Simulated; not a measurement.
Input file for the unnamed code:

Unnamed-code input:
```yaml
crystal:
  lattice:
    - [4.2329570853, 2.4438989127, 3.6509692328]
    - [-4.2329570853, 2.4438989127, 3.6509692328]
    - [0.0, -4.8877978254, 3.6509692328]
  atoms:
    - { symbol: I, position: [0.505503882, 0.9955210053, 0.505503882] }
    - { symbol: I, position: [0.505503882, 0.505503882, 0.9955210053] }
    - { symbol: I, position: [0.9955210053, 0.505503882, 0.505503882] }
    - { symbol: Cs, position: [0.0088664033, 0.0088664033, 0.0088664033] }
    - { symbol: Ge, position: [0.5466348274, 0.5466348274, 0.5466348274] }
kpoints:
  mp_grid: { grid: [5, 5, 5] }
hamiltonian:
  xc: r2scan
  pseudopotentials: { kind: paw }
scf:
  occupations: { method: gaussian, width: 0.01 }
relax:
  f_tol: 0.01
  max_steps: 60
  cell: { stress_tol: 0.004 }
output: { eigenvalues: true }
```

Output (shortened):

```
Relaxation: its limit of steps is 60 (relax.max_steps)
Pseudopotentials: kind: paw
Pseudopotential: I, paw, valence charge 17
Pseudopotential: Cs, paw, valence charge 9
Pseudopotential: Ge, paw, valence charge 14
Functional definition: r2SCAN
Crystal: 5 atoms, lattice volume = 226.614 Å³
Basis set: ecut = 500 eV, 5713 PW (Γ), exchange–correlation on 180×180×180 points (64 copies of the dense FFT grid, shifted against one another)
Bands: 45, of which v1, the nominal top of the filled ones, is band 37 counted from 1 (36 counted from 0)
Symmetry: 6 space group operations
Space group: R3m (ITA 160), of the structure as read, at distance tolerance 6.1e-5 Å
k-points: 19 of 125 (time reversal used)
PAW frozen core: I, regenerated for the run's functional
PAW frozen core: Cs, regenerated for the run's functional
PAW frozen core: Ge, regenerated for the run's functional
Initial wavefunctions: pseudopotential atomic-orbital guess
Eigensolver: davidson
Functional: x = r2scan, c = r2scan; τ floored in thin density (d = 2e-4 eV/Å³)
all-band conjugate gradients solve this SCF's bands
SCF 1 converged in 7 iterations: F = -32577.588725 eV  dr2 = 2.25e-8
relax step   1: F+E_penalty+E_count = -32577.58872503 eV  Δ(F+E_penalty+E_count) = +0.000e0 eV  max|allowed force component| = 8.845e-2 eV/Å  Δτ_max = 0.0000 Å  P = -0.125 GPa  Ω = 226.614 Å³  (7 SCF iters, dr2 threshold 1.00e-7 eV, accepted)
density extrapolation: transplant  |δρ|_rms = 1.849e-2 e/Å³  SAD shift = 3.862e-2 e/Å³
Crystal: 5 atoms, lattice volume = 225.262 Å³
Basis set: ecut = 500 eV, 5683 PW (Γ), exchange–correlation on 180×180×180 points (64 copies of the dense FFT grid, shifted against one another)
Initial density: handed on by an earlier stage of this run
Initial wavefunctions: those handed on with the density
SCF 2 converged in 5 iterations: F = -32577.591004 eV  dr2 = 1.40e-7
relax step   2: F+E_penalty+E_count = -32577.59100388 eV  Δ(F+E_penalty+E_count) = -2.279e-3 eV  max|allowed force component| = 5.166e-2 eV/Å  Δτ_max = 0.0137 Å  P = -0.092 GPa  Ω = 225.262 Å³  energy of the carried Pulay correction = +1.430e-4 eV  (5 SCF …
density extrapolation: transplant  |δρ|_rms = 1.851e-2 e/Å³  SAD shift = 8.196e-2 e/Å³
Crystal: 5 atoms, lattice volume = 221.321 Å³
Basis set: ecut = 500 eV, 5587 PW (Γ), exchange–correlation on 180×180×180 points (64 copies of the dense FFT grid, shifted against one another)
SCF 3 converged in 6 iterations: F = -32577.593525 eV  dr2 = 7.82e-8
relax step   3: F+E_penalty+E_count = -32577.59352466 eV  Δ(F+E_penalty+E_count) = -2.521e-3 eV  max|allowed force component| = 3.609e-2 eV/Å  Δτ_max = 0.0239 Å  P = -0.055 GPa  Ω = 221.321 Å³  energy of the carried Pulay correction = +5.649e-4 eV  (6 SCF …
density extrapolation: transplant  |δρ|_rms = 1.851e-2 e/Å³  SAD shift = 5.357e-2 e/Å³
Crystal: 5 atoms, lattice volume = 219.147 Å³
Basis set: ecut = 500 eV, 5539 PW (Γ), exchange–correlation on 180×180×180 points (64 copies of the dense FFT grid, shifted against one another)
SCF 4 converged in 6 iterations: F = -32577.592988 eV  dr2 = 3.73e-8
relax step   4: F+E_penalty+E_count = -32577.59298815 eV  Δ(F+E_penalty+E_count) = +5.365e-4 eV  max|allowed force component| = 4.728e-2 eV/Å  Δτ_max = 0.0175 Å  P = +0.191 GPa  Ω = 219.147 Å³  energy of the carried Pulay correction = +8.007e-4 eV  (6 SCF …
density extrapolation: transplant  |δρ|_rms = 1.865e-2 e/Å³  SAD shift = 2.597e-2 e/Å³
Crystal: 5 atoms, lattice volume = 221.235 Å³
Basis set: ecut = 500 eV, 5599 PW (Γ), exchange–correlation on 180×180×180 points (64 copies of the dense FFT grid, shifted against one another)
SCF 5 converged in 10 iterations: F = -32577.594198 eV  dr2 = 2.62e-13
relax step   5: F+E_penalty+E_count = -32577.59419831 eV  Δ(F+E_penalty+E_count) = -6.736e-4 eV  max|allowed force component| = 1.974e-3 eV/Å  Δτ_max = 0.0117 Å  P = +0.005 GPa  Ω = 221.235 Å³  energy of the carried Pulay correction = +5.741e-4 eV  (10 SCF iters, accepted)
density extrapolation: transplant  |δρ|_rms = 1.855e-2 e/Å³  SAD shift = 3.214e-3 e/Å³
Crystal: 5 atoms, lattice volume = 221.157 Å³
SCF 6 converged in 5 iterations: F = -32577.594253 eV  dr2 = 1.22e-9
relax step   6: F+E_penalty+E_count = -32577.59425266 eV  Δ(F+E_penalty+E_count) = -5.435e-5 eV  max|allowed force component| = 2.040e-3 eV/Å  Δτ_max = 0.0009 Å  P = +0.007 GPa  Ω = 221.157 Å³  energy of the carried Pulay correction = +5.825e-4 eV  (5 SCF …
density extrapolation: transplant  |δρ|_rms = 1.855e-2 e/Å³  SAD shift = 2.872e-3 e/Å³
Crystal: 5 atoms, lattice volume = 221.165 Å³
SCF 7 converged in 6 iterations: F = -32577.594276 eV  dr2 = 5.29e-10
relax step   7: F+E_penalty+E_count = -32577.59427576 eV  Δ(F+E_penalty+E_count) = -2.310e-5 eV  max|allowed force component| = 1.226e-3 eV/Å  Δτ_max = 0.0027 Å  P = +0.001 GPa  Ω = 221.165 Å³  energy of the carried Pulay correction = +5.817e-4 eV  (6 SCF …
Crystal: 5 atoms, lattice volume = 221.165 Å³
Initial wavefunctions: pseudopotential atomic-orbital guess (no wavefunctions were taken with the density)
SCF 8 converged in 7 iterations: F = -32577.593734 eV  dr2 = 5.15e-14
relax step   8: F+E_penalty+E_count = -32577.59373364 eV  Δ(F+E_penalty+E_count) = +5.421e-4 eV  max|allowed force component| = 1.200e-3 eV/Å  Δτ_max = 0.0000 Å  P = -0.001 GPa  Ω = 221.165 Å³  stress off target by 1.48e-3 GPa  SCF on the basis re-selected at …
SCF converged after 7 iterations
Stability not checked: this state was not tested for a lower state beside it, because too few of the mixer's solves of this state at the end of the SCF gave a …
Free energy (F): -32577.593734 eV
Harris-Foulkes:  -32577.593734 eV  (|F-HF|=2.18e-11)
Internal energy: -32577.593734 eV  (E = F + TS)
E sigma→0 (E₀):  -32577.593734 eV
Fermi energy:    5.204791 eV
--- Per-component energies (eV) ---
  E_band       = -1509.516914
  E_kinetic    = 815.542960
  E_local      = -10242.627907  (includes V_loc(G=0)·N_el)
  E_nonlocal   = 171.755140
  E_hartree    = 4975.163907
  E_xc         = -593.335961
  E_vxc        = -623.511268  (∫ρ·V_xc dr)
  E_paw        = -21637.317667  (= ΣΔE_a)
  E_vpaw       = -1616.434822  (= ΣTr[D̂ρ^β])
  E_aug_tail   = -0.000079  (compensation charges beyond the density's cutoff)
  E_vtau       = 35.431246  (kinetic-family band-sum trace: ∫τ·v_τ [+ j·A + Jᵃ·Aᵃ] dr)
  E_ewald      = -6065.957399
  E_core_change = -0.816728  (= ΣΔE_core)
  E_smearing   =  0.000000  (= −TS)
  E_closure    =  0.000000  (closes the sum)
  Σ components = -32577.593734   (vs F -32577.593734, Δ=0.00e0)
--- Forces (eV/Å), atoms counted from 1 ---
  atom   1  I     -0.00045619     0.00026338     0.00049430
  atom   2  I      0.00000000    -0.00052676     0.00049430
  atom   3  I      0.00045619     0.00026338     0.00049430
  atom   4  Cs     0.00000000     0.00000000    -0.00120112
  atom   5  Ge     0.00000000     0.00000000    -0.00028531
  max |Σ_I F_I| component: 3.54e-6 eV/Å
--- Stress (GPa, compression-positive) ---
       -0.000302       0.000000       0.000000
        0.000000      -0.000302       0.000000
        0.000000       0.000000      -0.001479
  P = ⅓ Tr σ = -0.0007 GPa (-0.007 kbar)
  The stress holds the Pulay correction. Without it, at fixed plane waves, as pw.x and ABINIT print it: P = -0.0181 GPa
  The stress includes an estimate of the error left by incomplete SCF convergence (largest component 0.0000 GPa).
--- Band table (eV; the first three rows and the last of 19) ---
  k-point 0: bands = ["-41.0238", "-41.0232", "-41.0232", "-40.9773", "-40.9768", "-40.9768", "-40.9760", "-40.9760", "-40.9755", "-40.8531", "-40.8531", "-40.8531", "-40.8520", "-40.8520", "-40.8516", "-20.8069", "-20.8069", "-20.7886", "-20.7886", …
  k-point 1: bands = ["-41.0238", "-41.0233", "-41.0232", "-40.9773", "-40.9768", "-40.9768", "-40.9760", "-40.9760", "-40.9755", "-40.8531", "-40.8531", "-40.8531", "-40.8520", "-40.8520", "-40.8516", "-20.8069", "-20.8068", "-20.7886", "-20.7885", …
  k-point 2: bands = ["-41.0237", "-41.0233", "-41.0232", "-40.9772", "-40.9768", "-40.9767", "-40.9762", "-40.9760", "-40.9757", "-40.8531", "-40.8531", "-40.8531", "-40.8520", "-40.8519", "-40.8517", "-20.8069", "-20.8068", "-20.7886", "-20.7885", …
  k-point 18: bands = ["-41.0236", "-41.0233", "-41.0233", "-40.9769", "-40.9768", "-40.9767", "-40.9761", "-40.9761", "-40.9758", "-40.8532", "-40.8530", "-40.8530", "-40.8519", "-40.8519", "-40.8518", "-20.8067", "-20.8067", "-20.7886", "-20.7886", …
  band table: 45 of 45 bands, residual norms ≤ 1.0e-3 eV
--- Relaxed structure (7 steps of the walk, 6 accepted, 1 SCFs on fresh bases) ---
  F+E_penalty+E_count = -32577.59373364 eV   max|allowed force component| = 1.200e-3 eV/Å   (the final SCF, on the basis selected at the relaxed cell)
to start a new deck from the relaxed geometry:
  cell:  # Å, volume = 221.1646 Å³
    - [4.217736858804326, 2.435111510801684, 3.588938804686946]
    - [-4.217736858804326, 2.435111510801684, 3.588938804686946]
    - [-9.635072585913098e-18, -4.870223021603368, 3.588938804686946]
  atoms:
    - { symbol: I, position: [0.5060332980784947, 0.9973425317220073, 0.5060332980784947] }
    - { symbol: I, position: [0.5060332980784948, 0.5060332980784948, 0.9973425317220075] }
    - { symbol: I, position: [0.9973425317220073, 0.5060332980784947, 0.5060332980784947] }
    - { symbol: Cs, position: [0.00991493415862979, 0.00991493415862979, 0.00991493415862979] }
    - { symbol: Ge, position: [0.5427059379623728, 0.5427059379623728, 0.5427059379623728] }
```

Cost: about 5 core-minutes (a rough figure) on shared cores.

The workflow started from an entry of the Crystallography Open Database (COD, 293 K). Whether it is the stable phase at ambient conditions was not checked. The cell was relaxed with r²SCAN under the symmetry of its start; its stability against distortions is not shown here. Spin–orbit coupling is left out wherever it is not named.

Potentials: the later of the program's two PAW sets.

The unnamed code is a plane-wave DFT program.
